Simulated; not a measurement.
**Calculated with an electronic-structure code: TlAgHg₂, settings compared**

input.yaml:

```yaml
crystal:
  lattice:
    - [0.0, 3.784311, 0.0]
    - [3.784311, 0.0, 0.0]
    - [1.892156, 1.892156, -7.346584]
  atoms:
    - { symbol: Ag, position: [0.75, 0.25, 0.5] }
    - { symbol: Tl, position: [0.0, 0.0, 0.0] }
    - { symbol: Hg, position: [0.369, 0.369, 0.262] }
    - { symbol: Hg, position: [0.631, 0.631, 0.738] }
  symmetry: { tolerance: 0.0003 }
kpoints:
  mp_grid: { grid: [5, 5, 5], shift: [0, 0, 0] }
magnetization:
  spin_polarized: false
scf:
  occupations: { method: fermi_dirac, width: 0.1443 }
hamiltonian:
  pseudopotentials: { kind: paw }
  xc: pbe
basis:
  ecutwfc: 420
output:
  forces: true
  stress: true
  eigenvalues: true
```

Launch command:

```bash
dft run input.yaml --threads 1 --pin off --max-ram 2560MiB --backend cpu --events-out ev --progress --plain --runs-dir out
```

Origin of the cell: a known structure type with other elements, at an estimated volume, so it need not be a known compound.

Output of this run (shortened):

```
band count auto-derived: 45 (N_el = 72.0; filled up to band 36; 44 by the electrons, moments and atoms)
Pseudopotentials: kind: paw
Pseudopotential: Ag, paw, valence charge 19, recommended cutoff 420 eV (normal), Ag.paw
Pseudopotential: Tl, paw, valence charge 13, recommended cutoff 420 eV (normal), Tl.paw
Pseudopotential: Hg, paw, valence charge 20, recommended cutoff 420 eV (normal), Hg.paw
Functional definition: PBE
  exchange = pbe_x(kappa = kappa, mu = beta*pi^2/3)
  correlation = pbe_c(beta = beta)
Crystal: 4 atoms, lattice volume = 105.211 Å³
Basis set: ecut = 420 eV, 2013 PW (Γ), exchange–correlation on 54×54×108 points (8 copies of the dense FFT grid, shifted against one another)
Bands: 45, of which v1, the nominal top of the filled ones, is band 36 counted from 1 (35 counted from 0)
Symmetry: 8 space group operations
[… 8 lines left out …]
Initial density: superposition of atomic densities (neutral atoms: chi_scale 0, normalization atom), corrected by the library's trained network
Functional: x = pbe(κ = 0.804, μ = 0.219515), c = pbe(β = 0.066725)
SCF iter   1: F=—  HF=-46660.556687 eV  Δρ=1.59e-3  dr2=6.03e-3  defer=7
SCF iter   2: F=—  HF=-46660.559436 eV  Δρ=9.19e-4  dr2=1.37e-3  defer=7
SCF iter   3: F=—  HF=-46660.559242 eV  Δρ=4.35e-4  dr2=3.03e-4  defer=7
SCF iter   4: F=—  HF=-46660.559203 eV  Δρ=9.30e-5  dr2=2.16e-5  defer=7
SCF iter   5: F=—  HF=-46660.559203 eV  Δρ=5.78e-5  dr2=3.08e-6  defer=7
SCF iter   6: F=—  HF=-46660.559202 eV  Δρ=1.38e-5  dr2=1.65e-7  defer=7
SCF iter   7: F=-46660.559202 eV  HF=-46660.559202 eV  Δρ=5.39e-6  dr2=2.64e-8
SCF 1 converged in 7 iterations: F = -46660.559202 eV  dr2 = 2.64e-8
SCF converged after 7 iterations
Free energy (F): -46660.559202 eV
Harris-Foulkes:  -46660.559202 eV  (|F-HF|=1.99e-8)
Internal energy: -46660.445174 eV  (E = F + TS)
E sigma→0 (E₀):  -46660.502188 eV
Entropy (-TS):   -0.114028 eV (-28.507 meV/atom)
Fermi energy:    11.981000 eV
--- Per-component energies (eV) ---
  E_band       = -1212.287392
  E_kinetic    = 2073.655873
  E_local      = -10040.588141  (includes V_loc(G=0)·N_el)
  E_nonlocal   = 541.236905
  E_hartree    = 4343.608706
  E_xc         = -857.862778
  E_vxc        = -903.384642  (∫ρ·V_xc dr)
  E_paw        = -33956.284210  (= ΣΔE_a)
  E_vpaw       = -1570.439529  (= ΣTr[D̂ρ^β])
  E_aug_tail   = 0.002183  (compensation charges beyond the density's cutoff)
  E_ewald      = -8764.213714
  E_smearing   = -0.114028  (= −TS)
  Σ components = -46660.559202   (vs F -46660.559202, Δ=0.00e0)
--- Forces (eV/Å), atoms counted from 1 ---
  atom   1  Ag     0.000000     0.000000     0.000000
  atom   2  Tl     0.000000    -0.000000    -0.000000
  atom   3  Hg    -0.000000    -0.000000     1.547193
  atom   4  Hg     0.000000     0.000000    -1.547193
  max |Σ_I F_I| component: 2.22e-16 eV/Å
--- Stress (GPa, compression-positive) ---
        5.679939       0.000000      -0.000000
        0.000000       5.679939      -0.000000
       -0.000000      -0.000000       8.715764
  P = ⅓ Tr σ = 6.6919 GPa (66.919 kbar)
```

The same input was run again with these changes:

1. `scf.occupations.width` 0.1443 → 0.05; `kpoints.mp_grid.grid` [5, 5, 5] → [4, 4, 4]
2. `scf.convergence.dr2_threshold` default → 1.0e-11; `scf.lower_state_search` default → standard; `hamiltonian.xc` pbe → revpbe
3. `basis.ecutwfc` 420 → "300 eV"; `hamiltonian.dispersion` default → d4
4. `accuracy` default → many; `scf.max_iter` default → 50

```csv
run,end,SCF iterations,P (GPa),max force component (eV/Å),moment (μB),ΔE(σ→0) (meV/atom)
base,converged,7,6.69,1.547,–,0
1,converged,7,6.85,1.728,–,-18.74
2,converged,10,8.42,1.614,–,–
3,converged,7,4.47,1.539,–,–
4,input refused,0,–,–,–,–
```

Energies are compared only where functional, datasets, charge and starting cell are the same.

Not properties of the system: run 1 (too coarse or loose: `kpoints.mp_grid.grid` = [4, 4, 4]), run 3 (too coarse or loose: `basis.ecutwfc` = "300 eV").

Caveats of the base run: no spin-orbit coupling, though heavy elements are present; the k mesh is coarse if the cell is a metal.

Run 2: forces of this functional can be a tenth off on datasets made under PBE.
Run 3: the cutoff lies below the datasets' advice.

Time of the base run: 4.8 s on 1 thread of Intel(R) Xeon(R) Platinum 8559C (Emerald Rapids) (shared host), peak memory 0.51 GiB, from the program's own first density.
